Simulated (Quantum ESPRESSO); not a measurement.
```yaml
crystal:
  lattice:
    - [3.92783, 0.00000, 0.00000]
    - [0.00000, 3.92783, 0.00000]
    - [0.00000, 0.00000, 8.39432]
  atoms:
    - { symbol: Bi, position: [0.00000, 0.50000, 0.85621] }
    - { symbol: Bi, position: [0.50000, 0.00000, 0.14379] }
    - { symbol: Br, position: [0.50000, 0.00000, 0.66529] }
    - { symbol: Br, position: [0.00000, 0.50000, 0.33471] }
    - { symbol: O, position: [0.00000, 0.00000, 0.00000] }
    - { symbol: O, position: [0.50000, 0.50000, 0.00000] }
```
The cell was made here from a computed Materials Project entry: Bi1 and its equivalents moved by 0.04 Å along (0.00, 0.00, 1.00), space group kept. The parent is BiBrO in P4/nmm; whether this form has been observed was not checked. Stability against distortions was not tested. The layers lie 2.8 Å apart; this gap hangs on dispersion, and neither it nor the stacking was checked against the measured crystal.

A lattice sum over point charges, one formal value an element (Bi +3, Br -1, O -2), with no Sternheimer factor, costs far less than a self-consistent run. Taken along the main axis of each site's self-consistent tensor, it gives:

| site | V along that axis, point charges (a.u.) |
|---|---|
| Bi (atoms 1, 2) | 0.009 |
| Br (atoms 3, 4) | -0.014 |
| O (atoms 5, 6) | 0.010 |

Q: How do the values of the PAW reconstruction of the field gradient on a scalar-relativistic PBE ground state (a modified build of Quantum ESPRESSO, JTH datasets) compare?

A: 
| site | Vzz, PAW (a.u.) | PAW over point charges |
|---|---|---|
| Bi | -0.842 | -96 |
| Br | -0.487 | 34 |
| O | -0.133 | -14 |
Along that axis the sign differs on Bi, O.  Cores are frozen. Against all-electron runs on small test molecules, this scheme's |Vzz| missed by −5 % on Br, −2 to +6 % on O. Bi had no test against all-electron runs. Spin–orbit coupling is left out, a limit on Bi.
